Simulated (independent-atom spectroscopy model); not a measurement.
Angle-resolved photoemission from 0.4 nm Sc on SiO₂

Simulated: angle-resolved photoelectron peak ratio of a uniform film on a substrate, with effective attenuation lengths from TPP-2M inelastic mean free paths (nominal band gaps) corrected for elastic scattering by the single-scattering albedo, Dirac-Hartree-Slater cross sections, magic-angle geometry in the dipole approximation. Angles are from the surface normal. Film Sc (2.78 g/cm³) on SiO₂ (2.2 g/cm³), photon energy 1253.6 eV, peaks Sc 2p3/2 (film) and O 1s (substrate).

Attenuation lengths: 1.98 nm for the film peak in the film, 1.72 nm for the substrate peak in the film and 2.05 nm in the substrate.

The ratio is R = R∞·[1 − exp(−d/(L_f cos θ))]/exp(−d/(L_s cos θ)), with L_f and L_s the first two lengths and R∞ = 1.193 the ratio of the bulk signals, which holds the third.

```csv
emission angle (°),film/substrate ratio
0,0.275
10,0.280
20,0.295
30,0.325
40,0.375
45,0.412
50,0.462
55,0.531
```
